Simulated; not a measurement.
KLuS2 in space group R-3m (No. 166; Lu on 3b, K on 3a, S on 6c) at seven volumes, plane-wave PAW r²SCAN, shape and atoms relaxed at each. One row is withheld.

| V (Å³/atom) | P (GPa) | gap on the k-mesh (eV) |
|---|---|---|
| 22.469 | 5.78 | 2.41 |
| 23.210 | 3.53 | 2.52 |
| 23.951 | 1.62 | 2.62 |
| 24.691 | 0.00 | 2.70 |
| 25.432 | ? | ? |
| 26.173 | -2.54 | 2.84 |
| 26.914 | -3.52 | 2.90 |

Task: Fit the shown pressures and predict the withheld one.

Result: P = (3/2)B₀(x^(7/2) − x^(5/2))[1 + (3/4)(B′ − 4)(x − 1)] with x = (V₀/V)^(2/3). Least squares on the six rows gives V₀ = 24.692 Å³/atom, B₀ = 49.6 GPa, B′ = 4.48. At V = 25.432, x = 0.9805 and P = -1.37 GPa. The run itself gave -1.38 GPa.

Task: Do the same for the gap.

Result: A parabola in y = ln(V/V₀) gives E_g = 2.70 + (2.7)y + (-4)y² eV; at y = 0.0295 that is 2.78 eV. The run gave 2.78 eV.

The workflow started from an entry of the Crystallography Open Database (COD, 301 K). Whether it is the stable phase at ambient conditions was not checked. Symmetry was held in the r²SCAN relaxation; its stability against distortions is not shown here. Scalar-relativistic: spin–orbit coupling is off unless named, which matters more the heavier the elements.

Potentials: the later of the program's two PAW sets.
